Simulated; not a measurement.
Ga2O3 (corundum), relaxed with PBE (plane waves, PAW): a = 5.0580 Å, b = 5.0580 Å, c = 13.6239 Å, α = 90.00°, β = 90.00°, γ = 120.00°.

| Property | Result |
|---|---|
| gap (eV) | 2.40 |
| ΔH_f (eV/atom) | -1.78 |
| B₀ by P(V) fit (GPa) | 198 |
| electron conductivity mass (mₑ) | 0.21 |

Task: The same phase is relaxed and computed with r²SCAN in the same code. What are the cell and these values now?

Result: a = b = 4.9846 Å, c = 13.4404 Å, α = β = 90.00°, γ = 120.00°.

* **gap (eV)**: 3.56
* **ΔH_f (eV/atom)**: -2.04
* **B₀ by P(V) fit (GPa)**: 233
* **electron conductivity mass (mₑ)**: 0.25

All cells were relaxed under the symmetry of their starts (and spin orders); stability against distortions was not tested throughout. Spin–orbit coupling is left out wherever it is not named.

Potentials: the earlier of the program's two PAW sets.

The program is a plane-wave DFT code.

Formation energies count from the lowest solids of the elements computed at the same level, not from gases.
